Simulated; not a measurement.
# CaSe2Br: balancing the decomposition

These are results of DFT PBE, scalar-relativistic, plane waves, PAW, not measurements. Settings: cutoff 420 eV, Γ-centred meshes spaced at most about 0.3 Å⁻¹, and about 0.25 Å⁻¹ or finer for metals (2π included), Gaussian smearing. No spin polarisation.

Energies over the elements count from the elements' standard structures at the same level, with no fitted energy shifts. The references include crystalline Br.

These are static total energies at zero pressure. Weakly bound directions are ill-defined at this level, which has no dispersion term (CaSe2Br Pmmm). In CaSe2Br Pmmm an odd number of electrons in the primitive cell allows no gap without spin; a larger cell or a magnetic state could open one. A magnetic state wasn't ruled out in cells without spin, among them CaSe2Br Pmmm. The reference forms of Br and Se are held partly by dispersion forces, which this level lacks.

A trial structure of CaSe2Br (reached from: KAuO2 type (Pmmm); relaxed: space group Pmmm (No. 47), a = 3.845 Å, b = 4.114 Å, c = 7.418 Å) has a formation energy of -0.848 eV/atom. It holds Se–Se pairs (shortest 2.48 Å). At its composition the lowest mixture among the elements and 5 reference phases computed alike (others may be missing) consists of these:

```tsv
phase	source	ΔE_f (eV/atom)
Se (solid)	element	0.000
CaBr2 (Pnnm)	COD	-2.049
CaSe (Fm-3m)	textbook type	-2.031
```

Problem. Write the balanced decomposition and find its energy per atom, per formula unit and per mole of formula units.

Solution. Balancing Ca, Se and Br gives 2 CaSe2Br → 3 Se + CaBr2 + CaSe. The left side holds 8 atoms, and the products take 3/8 (Se), 3/8 (CaBr2) and 2/8 (CaSe) of them. The mixture therefore lies at 3/8 × (0.000) + 3/8 × (-2.049) + 2/8 × (-2.031) = -1.276 eV/atom. The reaction energy is -1.276 − (-0.848) = -0.428 eV/atom. Times 4 atoms that is -1.712 eV per CaSe2Br, and times 96.485 it is -165 kJ per mole of CaSe2Br. Decomposition is downhill, so the trial structure is unstable against this mixture.
